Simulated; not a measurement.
Input:

CdGa₂Te₄:
```
CdGa2Te4
1.0
   -3.13370     3.13370     6.00435
    3.13370    -3.13370     6.00435
    3.13370     3.13370    -6.00435
Cd Ga Te
1 2 4
Direct
  0.00000   0.00000   0.00000
  0.25000   0.75000   0.50000
  0.50000   0.50000   0.00000
  0.11494   0.58738   0.97828
  0.41262   0.39090   0.52756
  0.60910   0.13666   0.02172
  0.86334   0.88506   0.47244
```

This is the PBE-relaxed structure.

### Question
All from PBE in a plane-wave PAW code, unless another level is named. Predict the formation energy from the elements (no fitted shifts).

### Answer
-37 kJ/mol of atoms.

### Question
Predict the band gap.

### Answer
1.05 eV (direct).

### Question
What about the valence-band maximum?

### Answer
at Γ.

Space group I-4. The first step of the workflow began from a Materials Project structure, measured or hypothetical; the Crystallography Open Database files this formula in space group No. 82, but the cells were not matched. Its standing as an ambient phase is unchecked. The cell was relaxed with PBE under the symmetry of its start; whether a distortion lowers the energy is not shown. The references are the lowest solids computed at this level, not always the standard phases. Scalar-relativistic: spin–orbit coupling is off unless named, which matters more the heavier the elements.

Potentials: the earlier of the program's two PAW sets.
